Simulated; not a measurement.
## Y₂As₂C, settings compared

input.yaml:

```yaml
crystal:
  lattice:
    - [2.022055, 3.502299, 0.0]
    - [-2.022055, 3.502299, 0.0]
    - [0.0, 0.0, 6.634681]
  atoms:
    - { symbol: As, position: [0.3333, 0.3334, 0.607] }
    - { symbol: As, position: [0.6667, 0.6666, 0.393] }
    - { symbol: "Y", position: [0.3333, 0.3334, 0.2265] }
    - { symbol: "Y", position: [0.6667, 0.6666, 0.7735] }
    - { symbol: C, position: [0.0, 0.0, 0.0] }
  symmetry: { tolerance: 0.0003 }
kpoints:
  mp_grid: { grid: [5, 5, 3], shift: [0, 0, 0] }
magnetization:
  spin_polarized: false
scf:
  occupations: { method: gaussian, width: 0.1212 }
hamiltonian:
  pseudopotentials: { kind: paw }
  xc: pbe
basis:
  ecutwfc: 420
output:
  forces: true
  stress: true
  eigenvalues: true
```

The command:

```bash
dft run input.yaml --threads 1 --pin off --max-ram 2560MiB --backend cpu --events-out ev --progress --plain --runs-dir out
```

Origin of the cell: a known structure type with other elements, at an estimated volume, so it need not be a known compound.

Output of this run (shortened):

```
SCF iter   1: F=—  HF=-17658.051901 eV  Δρ=1.11e-2  dr2=2.73e-1
SCF iter   2: F=—  HF=-17658.028103 eV  Δρ=4.65e-3  dr2=4.21e-2
SCF iter   3: F=—  HF=-17658.024400 eV  Δρ=7.38e-4  dr2=7.61e-4
SCF iter   4: F=—  HF=-17658.024514 eV  Δρ=2.87e-4  dr2=1.20e-4
SCF iter   5: F=—  HF=-17658.024388 eV  Δρ=1.68e-4  dr2=3.59e-5
SCF iter   6: F=—  HF=-17658.024386 eV  Δρ=5.65e-5  dr2=9.17e-6
SCF iter   7: F=—  HF=-17658.024385 eV  Δρ=1.49e-5  dr2=6.44e-7
SCF iter   8: F=-17658.024384 eV  HF=-17658.024384 eV  Δρ=2.34e-6  dr2=1.22e-8
SCF 1 converged in 8 iterations: F = -17658.024384 eV  dr2 = 1.22e-8
SCF converged after 8 iterations
Free energy (F): -17658.024384 eV
Harris-Foulkes:  -17658.024384 eV  (|F-HF|=6.51e-9)
Internal energy: -17658.000104 eV  (E = F + TS)
E sigma→0 (E₀):  -17658.012244 eV
Entropy (-TS):   -0.024280 eV (-4.856 meV/atom)
Fermi energy:    12.061288 eV
--- Per-component energies (eV) ---
  E_band       = -564.525276
  E_kinetic    = 918.938159
  E_local      = -5236.744511  (includes V_loc(G=0)·N_el)
  E_nonlocal   = -1214.475547
  E_hartree    = 2619.195644
  E_xc         = -560.819399
  E_vxc        = -626.425283  (∫ρ·V_xc dr)
  E_paw        = -9417.530040  (= ΣΔE_a)
  E_vpaw       = 355.787012  (= ΣTr[D̂ρ^β])
  E_aug_tail   = 0.000023  (compensation charges beyond the density's cutoff)
  E_ewald      = -4766.564434
  E_smearing   = -0.024280  (= −TS)
  Σ components = -17658.024384   (vs F -17658.024384, Δ=0.00e0)
--- Forces (eV/Å), atoms counted from 1 ---
  atom   1  As     0.000000     0.000000     0.723833
  atom   2  As    -0.000000    -0.000000    -0.723833
  atom   3  Y     -0.000000    -0.000000    -7.028791
  atom   4  Y      0.000000     0.000000     7.028791
  atom   5  C      0.000000     0.000000     0.000000
  max |Σ_I F_I| component: 8.88e-16 eV/Å
--- Stress (GPa, compression-positive) ---
       16.524463       0.000000       0.000000
        0.000000      16.524463       0.000000
        0.000000       0.000000      31.703040
  P = ⅓ Tr σ = 21.5840 GPa (215.840 kbar)
```

The same input was run again with these changes:

1. `kpoints.mp_grid.grid` [5, 5, 3] → [4, 4, 2]; `scf.occupations.width` 0.1212 → default; `scf.occupations.method` gaussian → tetrahedron_uncorrected
2. `basis.ecutwfc` 420 → "450 eV"; `accuracy` default → medium
3. `scf.n_extra_bands` default → 4; `scf.occupations.method` gaussian → cold; `scf.occupations.width` 0.1212 → 0.025
4. `scf.convergence.dr2_threshold` default → 0.0; `scf.max_iter` default → 80

| run | end | SCF iterations | P (GPa) | max force component (eV/Å) | moment (μB) | ΔE(σ→0) (meV/atom) |
| --- | --- | --- | --- | --- | --- | --- |
| base | converged | 8 | 21.58 | 7.029 | – | 0 |
| 1 | converged | 8 | 20.95 | 6.721 | – | -0.18 |
| 2 | converged | 8 | 21.58 | 7.029 | – | -0.55 |
| 3 | converged | 8 | 21.64 | 7.057 | – | 0.08 |
| 4 | input refused | 0 | – | – | – | – |

Energies are compared only where functional, datasets, charge and starting cell are the same.

Not properties of the system: run 1 (too coarse or loose: `kpoints.mp_grid.grid` = [4, 4, 2]).

Caveats of the base run: the given cell is far from equilibrium, with atoms too close or a volume far off; the k mesh is coarse if the cell is a metal.

Time of the base run: 3 s on 1 thread of Arm Neoverse V1, with other jobs on the host, peak memory 0.36 GiB, from the program's own first density.
